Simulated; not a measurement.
In the unnamed program at the r²SCAN level (PAW), BeAg in the CsCl type structure (Pm-3m) relaxes to a = 2.931 Å. Be has 8 nearest neighbours from 2.54 Å (cubic). Its formation energy from the elements is 0.18 eV/atom, with no fitted shifts.

Electronic character: metallic (no gap). Gap from r²SCAN with spin–orbit coupling: none (metallic).

An equation-of-state fit gives a bulk modulus of 128 GPa. The relaxed-ion elastic constants in GPa are C11 = 171, C12 = 107, C44 = 78.9. The elastic constants imply a Debye temperature near 383 K. Bader charges are Be +1.24, Ag -1.24 e.

The start of the workflow was typed in or built on a structure type; neither database checked (COD, Materials Project) lists it. It is a hypothetical cell. The r²SCAN relaxation kept the symmetry of its start; its stability against distortions is not shown here. No spin polarisation was allowed. Its formation energy is positive at this level, so it is unstable against separating into Be and Ag, and metastable at best. As this level gives no gap, shear constants depend on the k-mesh and smearing (Fermi–Dirac, 0.1 eV here). The references are the lowest solids computed at this level, not always the standard phases. Spin–orbit coupling is left out wherever it is not named.

Potentials: the earlier of the program's two PAW sets. The files were generated under PBE; for other functionals the program regenerates the frozen cores, and for LDA and PBEsol the local potential too.
